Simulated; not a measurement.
K3SbS4 in space group Cmc2_1 (No. 36; Pearson symbol oS32) at seven volumes, plane-wave PAW LDA, shape and atoms relaxed at each. One row is withheld.

| V (Å³/atom) | P (GPa) | gap on the k-mesh (eV) |
|---|---|---|
| 24.033 | 2.34 | 2.00 |
| 24.825 | 1.45 | 2.03 |
| 25.618 | 0.67 | 2.05 |
| 26.410 | 0.00 | 2.08 |
| 27.202 | -0.57 | 2.09 |
| 27.995 | -1.04 | 2.08 |
| 28.787 | ? | ? |

Problem. Fit the shown pressures and predict the withheld one.

Solution. P = (3/2)B₀(x^(7/2) − x^(5/2))[1 + (3/4)(B′ − 4)(x − 1)] with x = (V₀/V)^(2/3). Least squares on the six rows gives V₀ = 26.417 Å³/atom, B₀ = 20.4 GPa, B′ = 4.15. At V = 28.787, x = 0.9443 and P = -1.47 GPa. The run itself gave -1.44 GPa.

Problem. Do the same for the gap.

Solution. A parabola in y = ln(V/V₀) gives E_g = 2.07 + (0.4)y + (-4)y² eV; at y = 0.0859 that is 2.08 eV. The run gave 2.07 eV.

The workflow started from a Materials Project entry (that database holds measured and hypothetical structures alike); the Crystallography Open Database files this formula in space group No. 36, but the cells were not matched. Whether it is the stable phase at ambient conditions was not checked. Symmetry was held in the LDA relaxation; its stability against distortions is not shown here. Spin–orbit coupling is left out wherever it is not named.

Potentials: the later of the program's two PAW sets.
